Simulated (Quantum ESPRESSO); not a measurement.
ZnSe (F-43m) under strain

```
CELL_PARAMETERS angstrom
      0.00000     2.83244     2.83244
      2.83244     0.00000     2.83244
      2.83244     2.83244     0.00000
ATOMIC_POSITIONS crystal
  Zn 0.00000 0.00000 0.00000
  Se 0.75000 0.75000 0.75000
```
The cell was made here from a computed Materials Project entry: atoms relaxed in the unchanged cell (PBE without dispersion, pw.x of a modified build of Quantum ESPRESSO, symmetry kept). The parent is ZnSe in F-43m. Stability against distortions was not tested.

The last row's change in full: strained by +2 % along the cube axis and by -1 % across it, atoms relaxed (PBE, pw.x of Quantum ESPRESSO); the other rows go along the same path.

Method: field gradients by PBE PAW (JTH datasets; density from pw.x of Quantum ESPRESSO, gradients reconstructed from it by a script), 20 Ha, k-mesh 7×7×7 through Γ. Values are those of the named site's first atom. Cores are frozen. Against all-electron runs on small test molecules, this scheme's |Vzz| missed by +4 % on Zn. Se had no test against all-electron runs.

Unchanged cell: Vzz Zn (a.u.) = 0.000, Vzz Se (a.u.) = 0.000.

Task: How do these values move along the path (axial strain (%): -2, +2)?

Result: 
```json
[
 {"axial strain (%)": "-2", "Vzz Zn (a.u.)": "0.051", "Vzz Se (a.u.)": "-0.127"},
 {"axial strain (%)": "0", "Vzz Zn (a.u.)": "0.000", "Vzz Se (a.u.)": "0.000"},
 {"axial strain (%)": "+2", "Vzz Zn (a.u.)": "-0.049", "Vzz Se (a.u.)": "0.135"}
]
```

As single numbers, gradients under 0.02 a.u. lie near what cutoff and mesh leave (some 0.003 a.u. in our sweeps); these rows share cutoff and mesh counts, so their differences are steadier.
